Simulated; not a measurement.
The end point of a relaxation of Ru. Space group P6₃/mmc (No. 194), hcp (Mg type). Method: r2SCAN (plane waves to 500 eV, PAW, scalar-relativistic).

```xyz
2
Lattice="2.7058 0.0000 0.0000 -1.3529 2.3433 0.0000 0.0000 0.0000 4.2623" Properties=species:S:1:pos:R:3 pbc="T T T"
Ru     0.0000     1.5622     3.1967
Ru     1.3529     0.7811     1.0656
```

```yaml
volume_per_atom: 13.51 Å³
band_gap: no gap (metallic)
Density of states at the Fermi level: about 0.77 states/eV/atom (0.05 eV Fermi–Dirac broadening, 20×20×11 k-mesh)
shortest_distances: Ru–Ru 2.64 Å
k-mesh: 20×20×11
```

No spin polarisation in the result.

The run could not lose the symmetry of its start.

It was reached from a disturbed copy of a I4/mmm (No. 139) cell (AFLOW prototype A_tI2_139_a (A_a)), against which it lies -0.58 eV/atom.
